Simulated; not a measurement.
An input:

Input:
```yaml
crystal:
  lattice:
    - [0.0, 3.4707525982, 3.4707525982]
    - [3.4707525982, 0.0, 3.4707525982]
    - [3.4707525982, 3.4707525982, 0.0]
  atoms:
    - { symbol: Ba, position: [0.0, 0.0, 0.0] }
    - { symbol: Te, position: [0.5, 0.5, 0.5] }
kpoints:
  mp_grid: { grid: [7, 7, 7] }
  band_path:
    path:
      - [[0.0, 0.0, 0.0], [0.5, 0.0, 0.5], [0.625, 0.25, 0.625]]  # Γ-X-U
      - [[0.375, 0.375, 0.75], [0.0, 0.0, 0.0], [0.5, 0.5, 0.5], [0.5, 0.25, 0.75], [0.5, 0.0, 0.5]]  # K-Γ-L-W-X
      - [VBM, CBM]
    npoints: 18
basis: { xc_grid: 2 }
hamiltonian:
  xc: pbesol
  pseudopotentials: { kind: paw }
scf:
  n_extra_bands: 8
  convergence: { dr2_threshold: 0.0000000001 }
  occupations: { method: fixed }
checkpoint: { write: static.run }
output:
  forces: true
  stress: true
  eigenvalues: true
  cutoff_correction: 700 eV
  dos:
    e_range: [-15.0, 12.0]
    de: 0.05
    nscf_kmesh: { grid: [11, 11, 11] }
    projected: { site_lists: { cell: [Ba, Te] } }
```

**Question.** How many symmetry operations and irreducible k-points will the run report?

**Answer.** 48 operations, 20 of 343 k-points.

**Question.** With a cutoff of 420 eV, how many plane waves at Γ?

**Answer.** 1639.

It took very roughly 22 core-seconds on shared server cores.

Space group Fm-3m (rock salt). Symmetry was held in the PBEsol relaxation. Spin–orbit coupling is left out wherever it is not named.

Potentials: the later of the program's two PAW sets.

The program is a plane-wave DFT code.
